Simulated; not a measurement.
BeSe (wurtzite, space group No. 186) at seven volumes, plane-wave PAW HSE06, shape and atoms relaxed at each. One row is withheld.

| V (Å³/atom) | P (GPa) |
|---|---|
| 15.525 | 9.10 |
| 16.037 | 5.61 |
| 16.549 | 2.60 |
| 17.061 | 0.00 |
| 17.573 | -2.25 |
| 18.085 | -4.20 |
| 18.596 | ? |

### Question
Fit the shown pressures and predict the withheld one.

### Answer
P = (3/2)B₀(x^(7/2) − x^(5/2))[1 + (3/4)(B′ − 4)(x − 1)] with x = (V₀/V)^(2/3). Least squares on the six rows gives V₀ = 17.061 Å³/atom, B₀ = 80.5 GPa, B′ = 3.83. At V = 18.596, x = 0.9442 and P = -5.88 GPa. The run itself gave -5.88 GPa.

Space group P6_3mc (wurtzite). A made-up cell: these elements were put on the sites of a structure type; neither database checked (COD, Materials Project) lists it. COD files the formula under space group No. 216, so this cell is another polymorph or a model. Whether it is the stable phase at ambient conditions was not checked. Symmetry was held in the HSE06 relaxation; its stability against distortions is not shown here.

Potentials: the later of the program's two PAW sets.
